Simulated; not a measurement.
GeIr:
```cif
data_Ge4Ir4
_chemical_formula_sum 'Ge4 Ir4'
_space_group_name_H-M_alt 'Pnma'
_space_group_IT_number 62
_space_group_name_Hall '-P 2ac 2n'
_cell_length_a 5.57094
_cell_length_b 3.56929
_cell_length_c 6.28774
_cell_angle_alpha 90.000
_cell_angle_beta 90.000
_cell_angle_gamma 90.000
loop_
_atom_site_label
_atom_site_type_symbol
_atom_site_symmetry_multiplicity
_atom_site_Wyckoff_symbol
_atom_site_fract_x
_atom_site_fract_y
_atom_site_fract_z
_atom_site_occupancy
Ge1 Ge 4 c 0.19365 0.25000 0.42204 1
Ir1 Ir 4 c 0.00130 0.25000 0.79049 1
```

Relaxed at zero pressure with DFT-r²SCAN with PAW potentials.

Question: The volume is lowered by 3 % and shape and atoms relax at that volume. What pressure results, and how do the axes share the change?

Answer: 6.2 GPa; a -0.6 %, b -1.4 %, c -1.1 %; the energy rises by 9 meV/atom.

Question: Give the new structure.

Answer: 
Space group Pnma (No. 62); a = 5.540 Å, b = 3.520 Å, c = 6.219 Å, α = β = γ = 90.00°

```csv
atom,site,symmetry,x,y,z
Ge,4c,.m.,0.1899,0.2500,0.4229
Ir,4c,.m.,0.0034,0.2500,0.7937
```

The phase is kept; no other phase was compared at this pressure.

The first step of the workflow began from a Materials Project structure, measured or hypothetical; the Crystallography Open Database files this formula in space group No. 62, but the cells were not matched. Its standing as an ambient phase is unchecked. The cell keeps a stress of up to 0.2 GPa. Symmetry was held in the r²SCAN relaxation; its stability against distortions is not shown here. No spin polarisation was allowed. Spin–orbit coupling is left out wherever it is not named.

Potentials: the later of the program's two PAW sets.
